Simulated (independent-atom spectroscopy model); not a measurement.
# X-ray reflectivity of SrTiO₃ / MgO

Model calculation of the specular X-ray reflectivity by Parratt recursion with Névot-Croce roughness and Henke factors; no beam divergence or background; θ is the grazing angle of incidence, not 2θ. Photon energy 17479.3 eV; layers from the top.

| layer | density (g/cm³) | thickness (nm) | roughness of its top (nm) |
| --- | --- | --- | --- |
| SrTiO₃ | 5.09 | 1.89 | 0.46 |
| MgO | 3.58 | substrate | 0.63 |

```
θ (°)  log₁₀ R
  0.1    -0.02
 0.15    -1.04
  0.2    -1.72
 0.25    -2.14
  0.3    -2.46
 0.35    -2.73
  0.4    -2.97
 0.45    -3.19
  0.5    -3.41
 0.55    -3.62
  0.6    -3.84
 0.65    -4.05
  0.7    -4.27
 0.75    -4.48
  0.8    -4.70
 0.85    -4.91
  0.9    -5.12
 0.95    -5.32
    1    -5.51
 1.05    -5.69
  1.1    -5.87
 1.15    -6.03
  1.2    -6.20
 1.25    -6.36
  1.3    -6.53
 1.35    -6.69
  1.4    -6.87
 1.45    -7.05
  1.5    -7.23
 1.55    -7.42
  1.6    -7.61
 1.65    -7.81
  1.7    -8.01
 1.75    -8.22
  1.8    -8.43
 1.85    -8.64
  1.9    -8.85
```

The reflectivity stays below one half from 0.15° on. Away from its ends the grid shows no minima deeper than 0.02 in log₁₀ R, and log₁₀ R is -8.9 at 1.9°.
